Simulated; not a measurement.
Polymorphs of TiC, each relaxed with the unnamed program at the PBEsol level (PAW):

A: rock salt (Fm-3m)
a = 4.293 Å, b = 4.293 Å, c = 4.293 Å, α = 90.00°, β = 90.00°, γ = 90.00°

| atom | site | symmetry | x | y | z |
|---|---|---|---|---|---|
| Ti | 4b | m-3m | 0.5000 | 0.5000 | 0.5000 |
| C | 4a | m-3m | 0.0000 | 0.0000 | 0.0000 |

B: CsCl type (Pm-3m)
a = 2.6822 Å, b = 2.6822 Å, c = 2.6822 Å, α = 90.00°, β = 90.00°, γ = 90.00°

| atom | site | symmetry | x | y | z |
|---|---|---|---|---|---|
| Ti | 1a | m-3m | 0.0000 | 0.0000 | 0.0000 |
| C | 1b | m-3m | 0.5000 | 0.5000 | 0.5000 |

Problem. Order them by energy per atom at 0 K (lowest first) at the level PBEsol.

Solution. A (+0 meV/atom), B (+1172 meV/atom)

Constructed cells (a structure type filled with these elements, in neither database checked): B. Not the usual ambient phase: B. Unstable at this level: B. All cells were relaxed under the symmetry of their starts (and spin orders); stability against distortions was not tested throughout. Rows with no word on spin ran without spin polarisation.

Energies hold the estimated change up to a 700 eV cutoff; steps of a few meV lie near the error of the meshes.

Potentials: the earlier of the program's two PAW sets. The files were generated under PBE; for other functionals the program regenerates the frozen cores, and for LDA and PBEsol the local potential too.
